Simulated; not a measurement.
A starting guess for KTaO3:

```
CELL_PARAMETERS angstrom
      4.02884     0.00000     0.00000
      0.00000     4.02884     0.00000
      0.00000     0.00000     4.02884
ATOMIC_POSITIONS crystal
  K  0.00000 0.00000 0.00000
  Ta 0.50000 0.50000 0.50000
  O  0.00000 0.50000 0.50000
  O  0.50000 0.50000 0.00000
  O  0.50000 0.00000 0.50000
```

Problem. What pressure does the unnamed program at the PBEsol level (PAW) find here?

Solution. -6.2 GPa.

Problem. Cell and atoms are relaxed under the start's symmetry. What changes?

Solution. The volume shrinks by 3.2 % and the energy changes by -8 meV/atom; space group Pm-3m. Structure at the end of this relaxation, on a 6×6×6 k-mesh:
```
CELL_PARAMETERS angstrom
      3.98532     0.00000     0.00000
      0.00000     3.98532     0.00000
      0.00000     0.00000     3.98532
ATOMIC_POSITIONS crystal
  K  0.00000 0.00000 0.00000
  Ta 0.50000 0.50000 0.50000
  O  0.00000 0.50000 0.50000
  O  0.50000 0.50000 0.00000
  O  0.50000 0.00000 0.50000
```

The cell was relaxed with PBEsol under the symmetry of its start. No spin polarisation was allowed. Scalar-relativistic: spin–orbit coupling is off unless named, which matters more the heavier the elements.

Potentials: the later of the program's two PAW sets.
